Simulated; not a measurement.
Input:

ZnO:
```
CELL_PARAMETERS angstrom
      0.00000     2.13376     2.13376
      2.13376     0.00000     2.13376
      2.13376     2.13376     0.00000
ATOMIC_POSITIONS crystal
  O  0.00000 0.00000 0.00000
  Zn 0.50000 0.50000 0.50000
```

This is the r²SCAN-relaxed structure.

Problem. All from the unnamed program at the r²SCAN level (PAW), unless another level is named. Predict the formation energy from the elements (no fitted shifts).

Solution. -1.51 eV/atom.

Problem. Predict the electron effective mass.

Solution. 0.21 mₑ (isotropic).

Problem. Next, the band gap?

Solution. 1.57 eV (indirect).

Problem. What about the conduction-band minimum?

Solution. at Γ.

Problem. What about the valence-band maximum?

Solution. at L.

Space group Fm-3m (rock salt). This is a known high-pressure phase of the composition, computed here at zero pressure and temperature. Symmetry was held in the r²SCAN relaxation; of distortions, only those at the zone centre were tested. The volume moved by 16 % from the start of the relaxation. The references are the lowest solids computed at this level, not always the standard phases (solids in place of the gases).

Potentials: the later of the program's two PAW sets.
